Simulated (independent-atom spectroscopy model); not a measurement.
X-ray reflectivity of B₄C / AlAs / Hf / Ru / Al₂O₃

Calculated: specular X-ray reflectivity by Parratt recursion with Névot-Croce roughness and Henke factors; no beam divergence or background; θ is the grazing angle of incidence, not 2θ. Photon energy 8047.8 eV; layers from the top.

| layer | density (g/cm³) | thickness (nm) | roughness of its top (nm) |
| --- | --- | --- | --- |
| B₄C | 2.51 | 54.4 | 0.11 |
| AlAs | 3.72 | 4.1 | 0.62 |
| Hf | 12.79 | 54.7 | 0.35 |
| Ru | 11.09 | 16.3 | 0.88 |
| Al₂O₃ | 3.95 | substrate | 0.25 |

(θ (°), log₁₀ R): (0.060, 0.00), (0.070, 0.00), (0.080, 0.00), (0.090, 0.00), (0.100, 0.00), (0.110, 0.00), (0.120, 0.00), (0.130, 0.00), (0.140, 0.00), (0.150, 0.00), (0.160, 0.00), (0.170, 0.00), (0.180, 0.00), (0.190, 0.00), (0.200, 0.00), (0.210, 0.00), (0.220, 0.00), (0.230, -0.03), (0.240, -0.03), (0.250, -0.02), (0.260, -0.07), (0.270, -0.08), (0.280, -0.04), (0.290, -0.04), (0.300, -0.07), (0.310, -0.11), (0.320, -0.09), (0.330, -0.07), (0.340, -0.08), (0.350, -0.11), (0.360, -0.15), (0.370, -0.15), (0.380, -0.13), (0.390, -0.13), (0.400, -0.16), (0.410, -0.23), (0.420, -0.28), (0.430, -0.30), (0.440, -0.33), (0.450, -0.44), (0.460, -0.63), (0.470, -0.87), (0.480, -1.05), (0.490, -1.03), (0.500, -0.99), (0.510, -1.07), (0.520, -1.17), (0.530, -1.39), (0.540, -1.74), (0.550, -1.72), (0.560, -1.46), (0.570, -1.43), (0.580, -1.58), (0.590, -1.63), (0.600, -1.76), (0.610, -2.06), (0.620, -2.20), (0.630, -2.00), (0.640, -1.69), (0.650, -1.69)

The reflectivity stays below one half from 0.43° on. Away from its ends the grid shows 6 minima deeper than 0.02 in log₁₀ R, and log₁₀ R is -1.7 at 0.65°. Above the critical angle this step would barely resolve the fastest fringes.
